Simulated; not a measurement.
In (body-centred tetragonal), relaxed with LDA (plane waves, PAW): a = 3.332 Å, b = 3.332 Å, c = 4.432 Å, α = 90.00°, β = 90.00°, γ = 90.00°.

Task: The same phase is relaxed and computed with PBEsol in the same code. What is the cell now?

Result: a = b = 3.3734 Å, c = 4.4924 Å, α = β = γ = 90.00°.

Relaxed far from the usual cell of the phase: In, body-centred tetragonal with LDA; In, body-centred tetragonal with PBEsol. All cells were relaxed under the symmetry of their starts (and spin orders); stability against distortions was not tested throughout. Spin–orbit coupling is left out wherever it is not named.

Potentials: the earlier of the program's two PAW sets. The files were generated under PBE; for other functionals the program regenerates the frozen cores, and for LDA and PBEsol the local potential too.

The program is a plane-wave DFT code.
